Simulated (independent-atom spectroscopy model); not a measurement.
# Dy₂C: X-ray fluorescence

Material: Dy₂C, density 8.19 g/cm³ (from a DFT-relaxed cell). Simulated primary fluorescence of a thick homogeneous sample (Sherman equation, xraylib cascade cross sections); no secondary enhancement or detector response. Only a fixed set of main lines is modelled (Kα, Kβ; from Sc Lℓ, Lη, Lα, Lβ1-4,6,15, Lγ1-3; from Gd Mα and Mβ, which are rough), and Siegbahn partners within 80 eV are merged at their weighted mean. Lines under 1 keV or 0.3 % are left out.

Conditions: 17.479 keV photons, incidence 90°, take-off 30° from the surface.

| energy (keV) | assignment | relative intensity | depth (μm) |
| --- | --- | --- | --- |
| 1.291 | Dy Mα1,2 | 0.92 | 0.40 |
| 5.743 | Dy Lℓ | 3.2 | 2.0 |
| 6.491 | Dy Lα1,2 | 100.0 | 2.6 |
| 6.534 | Dy Lη | 1.7 | 2.7 |
| 7.204 | Dy Lβ4 | 15.9 | 3.3 |
| 7.248 | Dy Lβ1 | 78.3 | 3.3 |
| 7.370 | Dy Lβ3 | 23.2 | 3.4 |
| 7.374 | Dy Lβ6 | 1.3 | 3.5 |
| 7.636 | Dy Lβ2,15 | 23.8 | 3.7 |
| 8.426 | Dy Lγ1 | 8.2 | 2.0 |
| 8.737 | Dy Lγ2,3 | 4.6 | 1.6 |

The depth is the 1/e sampling depth of each line in this geometry.

No peak is listed for C: its lines are not excited, lie outside the range or fall under the cut.
